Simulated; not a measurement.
Yb (hcp (Mg type), space group No. 194) at seven volumes, the unnamed program at the r²SCAN level (PAW), shape and atoms relaxed at each. One row is withheld.

```tsv
V (Å³/atom)	P (GPa)
31.768	2.09
32.815	?
33.862	0.60
34.909	0.00
35.957	-0.53
37.004	-0.99
38.051	-1.39
```

Fit the shown pressures and predict the withheld one.

Third-order Birch–Murnaghan: P = (3/2)B₀(x^(7/2) − x^(5/2))[1 + (3/4)(B′ − 4)(x − 1)] with x = (V₀/V)^(2/3). Least squares on the six rows gives V₀ = 34.905 Å³/atom, B₀ = 18.79 GPa, B′ = 3.55. At V = 32.815, x = 1.0420 and P = 1.29 GPa. The run itself gave 1.30 GPa.

Space group P6_3/mmc (hcp (Mg type)). The first step of the workflow began from a Materials Project structure, measured or hypothetical; the Crystallography Open Database files this formula in space group No. 194, but the cells were not matched. It is not the phase usual at ambient conditions (space group No. 225). The r²SCAN relaxation kept the symmetry of its start; its stability against distortions is not shown here. The run is not spin-polarised. The 4f shell is in the valence. No Hubbard U is applied. Spin–orbit coupling is left out wherever it is not named.

Potentials: the later of the program's two PAW sets.
